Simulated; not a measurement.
Input:

Input:
```yaml
crystal:
  lattice:
    - [3.6575826917, 0.0, 0.0]
    - [-1.8287913459, 3.1675595275, 0.0]
    - [0.0, 0.0, 5.6801438768]
  atoms:
    - { symbol: Y, position: [0.3333333333, 0.6666666667, 0.75] }
    - { symbol: Y, position: [0.6666666667, 0.3333333333, 0.25] }
kpoints:
  mp_grid: { grid: [13, 13, 7] }
  band_path:
    path:
      - [[0.0, 0.0, 0.0], [0.5, 0.0, 0.0], [0.3333333333, 0.3333333333, 0.0], [0.0, 0.0, 0.0], [0.0, 0.0, 0.5], [0.5, 0.0, 0.5], [0.3333333333, 0.3333333333, 0.5], [0.0, 0.0, 0.5]]  # Γ-M-K-Γ-A-L-H-A
      - [[0.5, 0.0, 0.5], [0.5, 0.0, 0.0]]  # L-M
      - [[0.3333333333, 0.3333333333, 0.5], [0.3333333333, 0.3333333333, 0.0]]  # H-K
    npoints: 12
basis: { xc_grid: 2 }
hamiltonian:
  xc: pbe
  pseudopotentials: { kind: paw }
scf:
  n_extra_bands: 8
  convergence: { dr2_threshold: 0.0000000001 }
  occupations: { method: gaussian, width: 0.1 }
checkpoint: { write: metal.run }
output:
  forces: true
  stress: true
  eigenvalues: true
  cutoff_correction: 700 eV
  dos:
    e_range: [-15.0, 12.0]
    de: 0.05
    nscf_kmesh: { grid: [20, 20, 11] }
    projected: { site_lists: { cell: [Y] } }
```

Output (shortened):

```
Pseudopotential: Y, paw, valence charge 11
Functional definition: PBE
Crystal: 2 atoms, lattice volume = 65.808 Å³
Basis set: ecut = 420 eV, 1267 PW (Γ), exchange–correlation on 50×50×80 points (8 copies of the dense FFT grid, shifted against one another)
Bands: 19, of which v1, the nominal top of the filled ones, is band 11 counted from 1 (10 counted from 0)
Symmetry: 24 space group operations
Space group: P63/mmc (ITA 194), of the structure as read, at distance tolerance 4.0e-5 Å
k-points: 84 of 1183
SCF iter   1: F=—  HF=-7697.343720 eV  |F-HF|=—  |Δ(HF+E_count)|=         —  Δρ=1.69e-3  dr2=1.63e-3  ethr=1.77e-3  ⟨swp⟩=5.3  Hψ=6841  notcnv=0
preconditioner: auto → Kerker (q_TF=auto, 2.273 Å⁻¹)
SCF iter   2: F=—  HF=-7697.344106 eV  |F-HF|=—  |Δ(HF+E_count)|=   3.85e-4  Δρ=1.09e-3  dr2=6.55e-4  ethr=7.40e-6  ⟨swp⟩=2.0  Hψ=2988  notcnv=0
SCF iter   3: F=—  HF=-7697.344443 eV  |F-HF|=—  |Δ(HF+E_count)|=   3.37e-4  Δρ=2.40e-4  dr2=5.44e-5  ethr=2.98e-6  ⟨swp⟩=2.6  Hψ=1728  notcnv=0
SCF iter   4: F=—  HF=-7697.344425 eV  |F-HF|=—  |Δ(HF+E_count)|=   1.84e-5  Δρ=1.31e-4  dr2=8.04e-6  ethr=2.47e-7  ⟨swp⟩=2.3  Hψ=1919  notcnv=0
SCF iter   5: F=—  HF=-7697.344426 eV  |F-HF|=—  |Δ(HF+E_count)|=   8.68e-7  Δρ=1.21e-5  dr2=5.97e-8  ethr=3.65e-8  ⟨swp⟩=2.1  Hψ=2211  notcnv=0
SCF iter   6: F=—  HF=-7697.344425 eV  |F-HF|=—  |Δ(HF+E_count)|=   6.20e-7  Δρ=4.28e-6  dr2=9.95e-9  ethr=2.71e-10  ⟨swp⟩=2.7  Hψ=2363  notcnv=0
SCF iter   7: F=—  HF=-7697.344425 eV  |F-HF|=—  |Δ(HF+E_count)|=   3.07e-9  Δρ=1.36e-6  dr2=1.03e-9  ethr=4.52e-11  ⟨swp⟩=2.8  Hψ=2385  notcnv=0
SCF iter   8: F=-7697.344425 eV  HF=-7697.344425 eV  |F-HF|=2.36e-11  |Δ(HF+E_count)|=  3.66e-10  Δρ=2.29e-7  dr2=3.21e-11  ethr=1.00e-12  ⟨swp⟩=5.6  Hψ=6661  notcnv=0
SCF 1 converged in 8 iterations: F = -7697.344425 eV  dr2 = 3.21e-11
NSCF: frozen V_eff on 111 k-points
NSCF: frozen V_eff on 264 k-points
SCF converged after 8 iterations
Free energy (F): -7697.344425 eV
Harris-Foulkes:  -7697.344425 eV  (|F-HF|=2.36e-11)
Internal energy: -7697.321867 eV  (E = F + TS)
E sigma→0 (E₀):  -7697.333146 eV
Entropy (-TS):   -0.022558 eV (-11.279 meV/atom)
Estimated correction to a cutoff of 700 eV: -0.000446 eV
Fermi energy:    9.312242 eV
--- Per-component energies (eV) ---
  E_band       = -244.302741
  E_kinetic    = 608.768882
  E_local      = -1230.207839  (includes V_loc(G=0)·N_el)
  E_nonlocal   = 100.227458
  E_hartree    = 390.159829
  E_xc         = -345.715441
  E_vxc        = -396.858325  (∫ρ·V_xc dr)
  E_paw        = -5650.714379  (= ΣΔE_a)
  E_vpaw       = -106.552387  (= ΣTr[D̂ρ^β])
  E_aug_tail   = 0.000007  (compensation charges beyond the density's cutoff)
  E_ewald      = -1569.840384
  E_smearing   = -0.022558  (= −TS)
  E_closure    =  0.000000  (closes the sum)
  Σ components = -7697.344425   (vs F -7697.344425, Δ=0.00e0)
  [band-id]    e_kinetic+e_local+e_nonlocal+2·e_hartree+e_vxc+e_vpaw+e_augmentation_tail = -244.302546   (vs E_band -244.302741, Δ=1.95e-4)
--- Forces (eV/Å), atoms counted from 1 ---
  atom   1  Y      0.00000000     0.00000000     0.00000000
  atom   2  Y      0.00000000     0.00000000     0.00000000
  max |Σ_I F_I| component: 9.25e-18 eV/Å
--- Stress (GPa, compression-positive) ---
       -0.000447       0.000000       0.000000
        0.000000      -0.000447       0.000000
        0.000000       0.000000       0.000485
  P = ⅓ Tr σ = -0.0001 GPa (-0.001 kbar)
--- Band table (eV; the first three rows and the last of 84) ---
  k-point 0: bands = ["-33.3472", "-33.2710", "-13.6400", "-13.1673", "-13.1673", "-13.0737", "-13.0737", "-13.0340", "4.6689", "7.4857", "10.2546", "11.0458", "11.0458", "11.4321", "11.6687", "11.6687", "12.0427", "12.0427", "13.9930"]
  k-point 1: bands = ["-33.3435", "-33.2748", "-13.6116", "-13.1627", "-13.1627", "-13.0784", "-13.0784", "-13.0658", "4.8037", "7.3915", "10.1328", "10.9646", "10.9646", "11.2989", "11.5484", "11.5484", "12.2719", "12.2719", "14.0584"]
  k-point 2: bands = ["-33.3330", "-33.2855", "-13.5313", "-13.1538", "-13.1498", "-13.1498", "-13.0914", "-13.0914", "5.1909", "7.0485", "10.0029", "10.8721", "10.8721", "10.9468", "11.2888", "11.2888", "12.7840", "12.7840", "14.0927"]
  k-point 83: bands = ["-33.2727", "-33.2710", "-13.5174", "-13.5122", "-13.3798", "-13.3371", "-13.1451", "-13.1356", "8.6480", "8.6765", "9.1029", "9.2343", "9.6894", "9.8238", "11.8512", "12.3042", "13.8089", "13.9259", "15.7563"]
```

Cost: very roughly 16 core-seconds on shared cores.

Space group P6_3/mmc (hcp (Mg type)). The PBE relaxation kept the symmetry of its start. The run is not spin-polarised. Scalar-relativistic: spin–orbit coupling is off unless named, which matters more the heavier the elements.

Potentials: the later of the program's two PAW sets.

The program is a plane-wave DFT code.
